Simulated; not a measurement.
Li₂Se:
```xyz
3
Lattice="0.0000 3.0031 3.0031 3.0031 0.0000 3.0031 3.0031 3.0031 0.0000" Properties=species:S:1:pos:R:3 pbc="T T T"
Li     1.5016     1.5016     1.5016
Li     4.5047     4.5047     4.5047
Se     0.0000     0.0000     0.0000
```

Relaxed with PBE. Special points in fractions of this cell's reciprocal vectors: Γ (0.000, 0.000, 0.000); X (0.500, 0.000, 0.500); U (0.625, 0.250, 0.625); K (0.375, 0.375, 0.750); L (0.500, 0.500, 0.500); W (0.500, 0.250, 0.750).

Q: List the band energies nearest the valence-band maximum at these points for PBE in a plane-wave PAW code.

A: In eV from the valence-band maximum; about four levels below and three above (degenerate sets whole), none deeper than 8.9 eV; points with the same levels are listed once.

```csv
k,below,above
Γ,0.00 0.00 0.00,3.38 5.63 5.63 5.63
X,-2.27 -1.43 -1.43,2.98 6.17 10.31 10.31
U,-2.08 -2.06 -1.17,4.11 7.24 8.44
L,-2.90 -0.52 -0.52,5.10 5.97 5.97
W,-1.90 -1.90 -1.75,5.15 6.38 8.03 8.03
```

Space group Fm-3m (anti-fluorite). The PBE relaxation kept the symmetry of its start. Scalar-relativistic: spin–orbit coupling is off unless named, which matters more the heavier the elements.

Potentials: the later of the program's two PAW sets.
